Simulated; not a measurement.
AlCo:
Space group Pm-3m (No. 221); a = b = c = 2.8224 Å, α = β = γ = 90.00°

```csv
atom,site,symmetry,x,y,z
Co,1a,m-3m,0.0000,0.0000,0.0000
Al,1b,m-3m,0.5000,0.5000,0.5000
```

Relaxed with PBEsol.

Problem. Decompose the optical modes at the zone centre into irreducible representations, and say which are infrared and Raman allowed.

Solution. Point group m-3m: Γ_opt = T1u. Infrared: T1u. Raman: none.

Problem. Assign frequencies (DFPT, PBEsol (plane waves, PAW)).

Solution. T1u 340 cm⁻¹.

Symmetry was held in the PBEsol relaxation; of distortions, only those at the zone centre were tested. The workflow began spin-polarised and lost its moments. As this level gives no gap, phonon frequencies hold no LO–TO term and depend on the k-mesh and smearing (Fermi–Dirac, 0.1 eV here).

Potentials: the earlier of the program's two PAW sets. The files were generated under PBE; for other functionals the program regenerates the frozen cores, and for LDA and PBEsol the local potential too.
